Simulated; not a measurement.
**antiAuCu3-structured Ac3Re**

Level of theory: DFT, PBEsol, scalar-relativistic, no spin polarisation; plane waves to 600 eV with PAW datasets, Γ-centred 6×6×6 mesh, 0.05 eV Gaussian smearing. The datasets are the program's generated set soft_2.

```
CELL_PARAMETERS angstrom
5.06782 0.00000 0.00000
0.00000 5.06782 0.00000
0.00000 0.00000 5.06782
ATOMIC_POSITIONS crystal
Ac 0.00000 0.50000 0.50000
Ac 0.50000 0.50000 0.00000
Ac 0.50000 0.00000 0.50000
Re 0.00000 0.00000 0.00000
```

The structure was built from a prototype; whether the compound forms in it isn't claimed.

At this volume the pressure is -3.4 GPa, so the search was stopped short, and this level's equilibrium lies at a smaller volume.

The cell has space group Pm-3m (read at 0.01 Å). In it the stress is -3.37, -3.37, -3.37, 0.00, 0.00, 0.00 GPa and the largest force component 0.000 eV/Å. Each change below starts from this cell, without further relaxation. Stress is in GPa, positive in compression, in the order xx, yy, zz, yz, xz, xy; energies are counted from the cell above and are free energies with the smearing's entropy, which match forces and stress in a metal.

Question: What happens when atom 3 (Ac) is moved by 0.12 Å along y?

Answer: The energy changes by 49.9 meV per cell, and the force on it along the shift is -0.821 eV/Å (−F/u = 6.84 eV/Å²). Stress: -3.28, -3.44, -3.28, 0.00, 0.00, 0.00.
```tsv
atom	Fx (eV/Å)	Fy	Fz
Ac1	0.000	0.394	0.000
Ac2	0.000	0.394	0.000
Ac3	0.000	-0.821	0.000
Re4	0.000	0.032	0.000
```
In a harmonic crystal the energy would rise by −½F·u = ½ × 6.84 × 0.12² eV = 49.3 meV, which matches.

Question: What stress follows from an engineering strain of -1 % in yy, atoms carried along?

Answer: -3.09, -2.60, -3.09, 0.00, 0.00, 0.00 GPa; the energy changes by -24.3 meV per cell.
The change of the stress over the strain gives a clamped-atom stiffness of about 77 GPa for this component, a secant value that lies under the elastic constant in tension and over it in compression, by several per cent for each per cent of strain.

For elements this heavy, spin–orbit coupling would shift levels and gaps; it isn't included here.

Timing: 3 timed runs behind this (PBEsol single point; inputs of 4 atoms) took 10 to 25 s of wall time each, on 4 threads (processor not recorded). The program was a development build.
